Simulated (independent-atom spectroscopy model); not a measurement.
## X-ray reflectivity of TiN / HfO₂ / Fe / La₂O₃ / GaAs

Calculated: specular X-ray reflectivity by Parratt recursion with Névot-Croce roughness and Henke factors; no beam divergence or background; θ is the grazing angle of incidence, not 2θ. Photon energy 8047.8 eV; layers from the top.

```tsv
layer	density (g/cm³)	thickness (nm)	roughness of its top (nm)
TiN	4.49	4.33	0.42
HfO₂	9.33	1.87	0.54
Fe	7.63	2.17	0.32
La₂O₃	5.82	2.08	0.62
GaAs	5.32	substrate	0.5
```

| θ (°) | log₁₀ R |
| --- | --- |
| 0.1 | -0.02 |
| 0.15 | -0.03 |
| 0.2 | -0.05 |
| 0.25 | -0.07 |
| 0.3 | -0.14 |
| 0.35 | -0.45 |
| 0.4 | -0.72 |
| 0.45 | -1.05 |
| 0.5 | -1.47 |
| 0.55 | -2.00 |
| 0.6 | -2.64 |
| 0.65 | -2.86 |
| 0.7 | -2.62 |
| 0.75 | -2.50 |
| 0.8 | -2.49 |
| 0.85 | -2.56 |
| 0.9 | -2.68 |
| 0.95 | -2.83 |
| 1 | -2.99 |
| 1.05 | -3.14 |
| 1.1 | -3.27 |
| 1.15 | -3.38 |
| 1.2 | -3.49 |
| 1.25 | -3.62 |
| 1.3 | -3.79 |
| 1.35 | -4.01 |
| 1.4 | -4.28 |
| 1.45 | -4.62 |
| 1.5 | -5.01 |
| 1.55 | -5.30 |
| 1.6 | -5.20 |
| 1.65 | -4.96 |
| 1.7 | -4.77 |
| 1.75 | -4.65 |
| 1.8 | -4.59 |
| 1.85 | -4.57 |
| 1.9 | -4.60 |
| 1.95 | -4.68 |
| 2 | -4.81 |
| 2.05 | -4.98 |

The reflectivity stays below one half from 0.35° on. Away from its ends the grid shows 2 minima deeper than 0.02 in log₁₀ R, and log₁₀ R is -5.0 at 2.05°.
